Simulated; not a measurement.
YbSi₂:
```
CELL_PARAMETERS angstrom
      4.00899     0.00000     0.00000
     -2.00449     3.47189     0.00000
      0.00000     0.00000     3.93164
ATOMIC_POSITIONS crystal
  Yb 0.00000 0.00000 0.00000
  Si 0.33333 0.66667 0.50000
  Si 0.66667 0.33333 0.50000
```

Relaxed with r²SCAN. Special points in fractions of this cell's reciprocal vectors: Γ (0.000, 0.000, 0.000); M (0.500, 0.000, 0.000); K (0.333, 0.333, 0.000); A (0.000, 0.000, 0.500); L (0.500, 0.000, 0.500); H (0.333, 0.333, 0.500).

### Question
List the band energies nearest the Fermi level at these points for r²SCAN in a plane-wave PAW code.

### Answer
In eV from the Fermi level; about four levels below and three above (degenerate sets whole), none deeper than 8.9 eV; points with the same levels are listed once.

```json
[
 {"k": "Γ", "below": "-0.74 -0.74 -0.62 -0.46", "above": "0.04 1.44 1.44"},
 {"k": "M", "below": "-0.69 -0.65 -0.62 -0.59", "above": "1.39 2.86 3.60"},
 {"k": "K", "below": "-0.65 -0.61 -0.53 -0.53", "above": "1.89 1.89 2.35"},
 {"k": "A", "below": "-0.65 -0.65 -0.62 -0.49 -0.49", "above": "0.51 1.81 1.81"},
 {"k": "L", "below": "-0.71 -0.69 -0.68 -0.60", "above": "0.21 4.22 4.73"},
 {"k": "H", "below": "-0.72 -0.72 -0.69 -0.61", "above": "1.50 3.72 3.72"}
]
```

Space group P6/mmm. The workflow started from an entry of the Crystallography Open Database (COD). Its standing as an ambient phase is unchecked. The cell was relaxed with r²SCAN under the symmetry of its start; its stability against distortions is not shown here. The workflow began spin-polarised and lost its moments. The 4f shell is in the valence. No Hubbard U is applied. Scalar-relativistic: spin–orbit coupling is off unless named, which matters more the heavier the elements.

Potentials: the later of the program's two PAW sets.
